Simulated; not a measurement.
SiSe₂:
```cif
data_Se8Si4
_chemical_formula_sum 'Si4 Se8'
_space_group_name_H-M_alt 'Ibam'
_space_group_IT_number 72
_space_group_name_Hall '-I 2 2c'
_cell_length_a 5.85947
_cell_length_b 9.48383
_cell_length_c 5.83809
_cell_angle_alpha 90.000
_cell_angle_beta 90.000
_cell_angle_gamma 90.000
loop_
_atom_site_label
_atom_site_type_symbol
_atom_site_symmetry_multiplicity
_atom_site_Wyckoff_symbol
_atom_site_fract_x
_atom_site_fract_y
_atom_site_fract_z
_atom_site_occupancy
Si1 Si 4 a 0.00000 0.00000 0.25000 1
Se1 Se 8 j 0.27734 0.37367 0.00000 1
```
(The calculation used a cell of 6 atoms; values per cell refer to that cell.)

Relaxed with PBE+D3(BJ).

Question: Decompose the optical modes at the zone centre into irreducible representations, and say which are infrared and Raman allowed.

Answer: Point group mmm: Γ_opt = 2Ag + Au + 3B1g + B1u + 2B2g + 2B2u + 2B3g + 2B3u. Infrared: B1u, B2u, B3u. Raman: Ag, B1g, B2g, B3g.

Question: Assign frequencies (DFPT, plane-wave PAW PBE+D3(BJ); without the LO–TO term).

Answer: B1g 56, Ag 86, B3u 103, B3g 107, B2g 113, B2u 116, B1g 193, Au 199, Ag 234, B2g 331, B3g 344, B1u 365, B2u 436, B3u 451, B1g 493 cm⁻¹.

Subscripts of B labels follow the axes of the standard setting.

The PBE+D3(BJ) relaxation kept the symmetry of its start; of distortions, only those at the zone centre were tested.

Potentials: the later of the program's two PAW sets.
